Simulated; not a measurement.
Input for the program (plane-wave DFT, PAW):

```yaml
crystal:
  lattice:
    - [-2.2344, 2.2344, 5.52425]
    - [2.2344, -2.2344, 5.52425]
    - [2.2344, 2.2344, -5.52425]
  atoms:
    - { symbol: Sr, position: [0.0, 0.0, 0.0] }
    - { symbol: Cd, position: [0.75, 0.25, 0.5] }
    - { symbol: Cd, position: [0.25, 0.75, 0.5] }
    - { symbol: Ge, position: [0.3706069798, 0.3706069798, 0.0] }
    - { symbol: Ge, position: [0.6293930202, 0.6293930202, 0.0] }
basis:
  ecutwfc: 420
kpoints:
  mp_grid: { grid: [12, 12, 12] }
hamiltonian:
  xc: lda
scf:
  occupations: { method: gaussian, width: 0.1 }
output:
  forces: true
  stress: true
  eigenvalues: true
  populations: true
```

It can be run as
```bash
dft run input.yaml --threads 1 --pin off --backend cpu --events-out ev --progress --plain --runs-dir out  # memory cap (--max-ram) not shown
```

The calculation used an electronic-structure code, DFT LDA, scalar-relativistic, plane waves, PAW.

From the run's log, abridged:

```
Pseudopotentials: kind: paw
Pseudopotential: Sr, paw, valence charge 10, recommended cutoff 420 eV (normal)
Pseudopotential: Cd, paw, valence charge 20, recommended cutoff 420 eV (normal)
Pseudopotential: Ge, paw, valence charge 14, recommended cutoff 420 eV (normal)
Functional definition: SPW92
Crystal: 5 atoms, lattice volume = 110.320 Å³
Basis set: ecut = 420 eV, 2147 PW (Γ), FFT grids on a1+a3, a2+a3, a3
Bands: 47, of which v1, the nominal top of the filled ones, is band 39 counted from 1 (38 counted from 0)
Symmetry: 16 space group operations
Space group: I4/mmm (ITA 139), of the structure as read, at distance tolerance 4.8e-5 Å
k-points: 163 of 1728
Initial density: superposition of atomic densities (neutral atoms: chi_scale 0, normalization atom), corrected by the library's trained network
Initial wavefunctions: pseudopotential atomic-orbital guess
Functional: x = slater, c = lda
SCF iter   1: F=—  HF=-28112.841620 eV  |F-HF|=—  |Δ(HF+E_count)|=         —  Δρ=7.38e-3  dr2=3.58e-2  ethr=1.77e-3  ⟨swp⟩=7.4  Hψ=31032  notcnv=0  defer=23
SCF iter   2: F=—  HF=-28112.834882 eV  |F-HF|=—  |Δ(HF+E_count)|=   6.74e-3  Δρ=3.05e-3  dr2=6.39e-3  ethr=4.59e-5  ⟨swp⟩=2.2  Hψ=12842  notcnv=0  defer=25
SCF iter   3: F=—  HF=-28112.833779 eV  |F-HF|=—  |Δ(HF+E_count)|=   1.10e-3  Δρ=1.13e-3  dr2=1.32e-3  ethr=8.20e-6  ⟨swp⟩=2.0  Hψ=8467  notcnv=0  defer=25
SCF iter   4: F=—  HF=-28112.833623 eV  |F-HF|=—  |Δ(HF+E_count)|=   1.56e-4  Δρ=2.84e-4  dr2=1.08e-4  ethr=1.69e-6  ⟨swp⟩=2.7  Hψ=12165  notcnv=0  defer=25
SCF iter   5: F=—  HF=-28112.833575 eV  |F-HF|=—  |Δ(HF+E_count)|=   4.86e-5  Δρ=1.28e-4  dr2=2.89e-5  ethr=1.38e-7  ⟨swp⟩=2.0  Hψ=12166  notcnv=0  defer=25
SCF iter   6: F=—  HF=-28112.833590 eV  |F-HF|=—  |Δ(HF+E_count)|=   1.55e-5  Δρ=3.69e-5  dr2=2.64e-6  ethr=3.71e-8  ⟨swp⟩=2.0  Hψ=12173  notcnv=0  defer=25
SCF iter   7: F=—  HF=-28112.833589 eV  |F-HF|=—  |Δ(HF+E_count)|=   5.28e-7  Δρ=1.09e-5  dr2=2.13e-7  ethr=3.39e-9  ⟨swp⟩=2.2  Hψ=9056  notcnv=0  defer=25
SCF iter   8: F=-28112.833589 eV  HF=-28112.833589 eV  |F-HF|=5.89e-9  |Δ(HF+E_count)|=   3.91e-8  Δρ=3.42e-6  dr2=1.48e-8  ethr=1.28e-10  ⟨swp⟩=9.7  Hψ=32639  notcnv=0
SCF 1 converged in 8 iterations: F = -28112.833589 eV  dr2 = 1.48e-8
SCF converged after 8 iterations
Free energy (F): -28112.833589 eV
Harris-Foulkes:  -28112.833589 eV  (|F-HF|=5.89e-9)
Internal energy: -28112.825065 eV  (E = F + TS)
E sigma→0 (E₀):  -28112.829327 eV
Entropy (-TS):   -0.008524 eV (-1.705 meV/atom)
Fermi energy:    12.241521 eV
--- Per-component energies (eV) ---
  E_band       = -1159.055476
  E_kinetic    = 1485.105869
  E_local      = -12855.144049  (includes V_loc(G=0)·N_el)
  E_nonlocal   = 1124.800589
  E_hartree    = 5788.706893
  E_xc         = -678.305445
  E_vxc        = -741.684240  (∫ρ·V_xc dr)
  E_paw        = -14368.270794  (= ΣΔE_a)
  E_vpaw       = -1749.540601  (= ΣTr[D̂ρ^β])
  E_aug_tail   = 0.000697  (compensation charges beyond the density's cutoff)
  E_ewald      = -8615.362751
  E_core_change = 5.643926  (= ΣΔE_core)
  E_smearing   = -0.008524  (= −TS)
--- Forces (eV/Å), atoms counted from 1 ---
  atom   1  Sr     0.00000000     0.00000000     0.00000000
  atom   2  Cd     0.00000000     0.00000000     0.00000000
  atom   3  Cd     0.00000000     0.00000000     0.00000000
  atom   4  Ge     0.00000000     0.00000000     2.08751203
  atom   5  Ge     0.00000000     0.00000000    -2.08751203
--- Stress (GPa, compression-positive) ---
        4.406248       0.000000       0.000000
        0.000000       4.406248       0.000000
        0.000000       0.000000       1.807810
  P = ⅓ Tr σ = 3.5401 GPa (35.401 kbar)
--- Band table (eV; the first three rows and the last of 163) ---
  k-point 0: bands = ["-90.9879", "-90.9863", "-52.1407", "-52.1407", "-52.1248", "-52.1248", "-52.1004", "-52.0978", "-23.6140", "-12.5110", "-12.4881", "-12.4881", "-12.4674", "-12.4674", "-12.4474", "-12.4461", "-12.4448", "-12.4320", "-12.4257", "-5.7430", "-5.6239", "-5.6239", "0.7994", "1.3651", "2.2148", "2.4957", "2.4957", "2.5854", "2.9481", "2.9481", "3.1074", "3.1178", "3.5129", "5.4424", "7.6268", "9.6261", "9.6261", "12.2795", "12.2795", "12.3624", "12.3960", "13.5517", "13.5815", "15.8492", "16.4842", "17.1462", "17.1462"]
  k-point 1: bands = ["-90.9878", "-90.9863", "-52.1408", "-52.1396", "-52.1260", "-52.1248", "-52.1003", "-52.0979", "-23.6136", "-12.5110", "-12.4884", "-12.4882", "-12.4676", "-12.4673", "-12.4473", "-12.4460", "-12.4447", "-12.4320", "-12.4258", "-5.7417", "-5.6313", "-5.6287", "0.8807", "1.4036", "2.2414", "2.4906", "2.5267", "2.6301", "2.8958", "2.9536", "3.0818", "3.1027", "3.4497", "5.4454", "7.6430", "9.1925", "9.5838", "11.5378", "11.6162", "13.0487", "13.2781", "13.6910", "14.1550", "16.1351", "16.4800", "17.0981", "17.1328"]
  k-point 2: bands = ["-90.9877", "-90.9865", "-52.1411", "-52.1364", "-52.1292", "-52.1245", "-52.1001", "-52.0981", "-23.6125", "-12.5109", "-12.4893", "-12.4886", "-12.4681", "-12.4672", "-12.4470", "-12.4458", "-12.4442", "-12.4318", "-12.4262", "-5.7380", "-5.6497", "-5.6418", "1.0890", "1.5103", "2.2885", "2.5483", "2.6122", "2.7372", "2.7711", "2.9661", "3.0143", "3.0409", "3.2997", "5.4210", "7.6374", "8.4756", "9.5057", "10.7760", "10.8750", "14.1033", "14.3430", "14.4908", "14.6106", "15.8974", "16.0019", "16.4029", "17.1069"]
  k-point 162: bands = ["-90.9879", "-90.9863", "-52.1407", "-52.1407", "-52.1248", "-52.1248", "-52.1004", "-52.0978", "-23.6139", "-12.5119", "-12.4905", "-12.4905", "-12.4650", "-12.4650", "-12.4476", "-12.4463", "-12.4434", "-12.4293", "-12.4284", "-5.7633", "-5.6229", "-5.6229", "1.1414", "1.3219", "2.2158", "2.4809", "2.4809", "2.9453", "2.9453", "2.9508", "3.0972", "3.1074", "3.5129", "3.6551", "9.5346", "9.5346", "11.2966", "11.3292", "11.6737", "12.4099", "13.2574", "13.2574", "15.8160", "15.8322", "15.8603", "15.9441", "16.0163"]
--- Löwdin populations: 5 sites ---
  site symbol q [e]
     0     Sr      8.4329
     1     Cd     18.8082
     2     Cd     18.8082
     3     Ge     15.5240
     4     Ge     15.5240
  spilling = 0.011573 (of n_electrons = 78.000000)
```

The calculation finished and met its thresholds.

The LDA single point behind this (5 atoms in its input) took 51 s of wall time on one thread (processor not recorded). The program was a development build.
